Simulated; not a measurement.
**Question.** InAs (rock salt, Fm-3m) is relaxed with LDA (plane waves, PAW). What lattice parameters of the conventional cell result?

**Answer.** a = 5.600 Å.

**Question.** Is it a metal or does it have a gap at this level?

**Answer.** No gap at this level.

The first step of the workflow began from a Materials Project structure, measured or hypothetical; the Crystallography Open Database copy checked does not list it. It is not the phase usual at ambient conditions (space group No. 216). The LDA relaxation kept the symmetry of its start; of distortions, only those at the zone centre were tested. Scalar-relativistic: spin–orbit coupling is off unless named, which matters more the heavier the elements.

Potentials: the later of the program's two PAW sets.
